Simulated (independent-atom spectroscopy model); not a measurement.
Calculated: angle-resolved photoelectron peak ratio of a uniform film on a substrate, with effective attenuation lengths from TPP-2M inelastic mean free paths (nominal band gaps) corrected for elastic scattering by the single-scattering albedo, Dirac-Hartree-Slater cross sections, magic-angle geometry in the dipole approximation. Angles are from the surface normal. Film IrO₂ (10.52 g/cm³) on SrTiO₃ (5.12 g/cm³), photon energy 1486.7 eV, peaks Ir 4d5/2 (film) and Ti 2p3/2 (substrate).

Attenuation lengths: 1.39 nm for the film peak in the film, 1.24 nm for the substrate peak in the film and 1.69 nm in the substrate.

**Question.** The model is R = R∞·[1 − exp(−d/(L_f cos θ))]/exp(−d/(L_s cos θ)), with L_f and L_s the lengths of the film and substrate peaks in the film, and R∞ = 2.954 the ratio of the two bulk signals. How thick is the film?

```
emission angle (°)  film/substrate ratio
                 0                  1.43
                10                  1.46
                20                  1.55
                30                  1.72
                40                  2.02
                45                  2.24
                50                  2.56
                55                  3.01
```

**Answer.** d = 0.53 nm. At normal emission 1 − exp(−d/L_f) = 0.317 and exp(−d/L_s) = 0.653, which gives R ≈ 1.43.
